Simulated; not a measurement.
HgS (zinc blende)

```yaml
crystal:
  lattice:
    - [0.00000, 2.96421, 2.96421]
    - [2.96421, 0.00000, 2.96421]
    - [2.96421, 2.96421, 0.00000]
  atoms:
    - { symbol: S, position: [0.25000, 0.25000, 0.25000] }
    - { symbol: Hg, position: [0.00000, 0.00000, 0.00000] }
```

The slice is a {110} plane (indices of the conventional cell) through the point (0.250, 0.250, 0.250) (fractional), spanned by u = [100] and v = [1 -1 -1] in vectors of this cell: u (4.19 Å) and v (5.93 Å, at 90° to u). It covers one period; positions are fractions (u, v).

Calculation: r2SCAN (plane waves to 500 eV, PAW, scalar-relativistic). k mesh 10×10×10. Near the nuclei the fields are pseudised (PAW); where an atom keeps semicore shells as valence, they peak there. At this level the bands of HgS touch or barely overlap. HgS was relaxed with its symmetry unable to fall. Spin-orbit coupling is left out, though Hg is heavy.

Question: Predict the map of the valence electron density on the slice.

Answer: 
```
|+*##**+=======+**##*|
|###**++==---==++**##|
|##***+==-----==+***#|
|****++=--:::--=++***|
|**+++==--:::--==+++*|
|+++===--:::::--===++|
|=====--:::::::--====|
|===---:::::::::---==|
|------:::::::::-----|
|----:::::::::::::---|
|:::::::-------::::::|
|:::::-----------::::|
|::::----=====----:::|
|::::--=========--:::|
|:::--==+++++++==--::|
|::--==++*****++==--:|
|:--==++*#####*++==--|
|---=++*#%%%%%#*++=--|
|--==+*#%%@@@%%#*+==-|
|====+*#%@@@@@%#*+===|
|==+++*#%@@@@@%#*+++=|
|+++++*#%@@@@@%#*++++|
|***+**#%%@@@%%#**+**|
|*******#%%%%%#******|
|###*****#####*****##|
|####***+*****+***###|
|+*##**+++++++++**##*|
| +##**++=====++**##+|
```
Scale: ten equal steps from -3.00 (start of ' ') to 1.24 (end of '@'), in the order ' .:-=+*#%@'. Values: log₁₀ of the valence density in e/Å³. The map has 20 points along u (one character each, u = 0 at the left) and 28 along v (v = 0 in the bottom row). The scale is logarithmic, as a density can span decades between atoms and voids; values under 0.001 e/Å³ are set to 0.001.
